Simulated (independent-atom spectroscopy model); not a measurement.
**X-ray reflectivity of C / HfO₂ / SiO₂**

Calculated: specular X-ray reflectivity by Parratt recursion with Névot-Croce roughness and Henke factors; no beam divergence or background; θ is the grazing angle of incidence, not 2θ. Photon energy 8047.8 eV; layers from the top.

```
layer  density (g/cm³)  thickness (nm)  roughness of its top (nm)
    C             1.88            1.89                       0.52
 HfO₂             8.36            17.8                        0.6
 SiO₂              2.2       substrate                       0.38
```

```tsv
θ (°)	log₁₀ R
0.1	-0.01
0.15	-0.02
0.2	-0.03
0.25	-0.04
0.3	-0.07
0.35	-0.16
0.4	-0.56
0.45	-1.73
0.5	-1.20
0.55	-1.54
0.6	-2.91
0.65	-2.25
0.7	-2.03
0.75	-2.36
0.8	-3.58
0.85	-3.22
0.9	-2.75
0.95	-2.86
1	-3.40
1.05	-4.41
1.1	-3.60
1.15	-3.37
1.2	-3.50
1.25	-3.93
1.3	-4.55
1.35	-4.11
1.4	-3.84
1.45	-3.89
1.5	-4.29
1.55	-5.08
1.6	-4.47
1.65	-4.15
1.7	-4.23
1.75	-4.73
1.8	-5.60
1.85	-4.69
1.9	-4.45
1.95	-4.61
2	-5.29
2.05	-5.64
```

The reflectivity stays below one half from 0.4° on. Away from its ends the grid shows 7 minima deeper than 0.02 in log₁₀ R, and log₁₀ R is -5.6 at 2.05°.
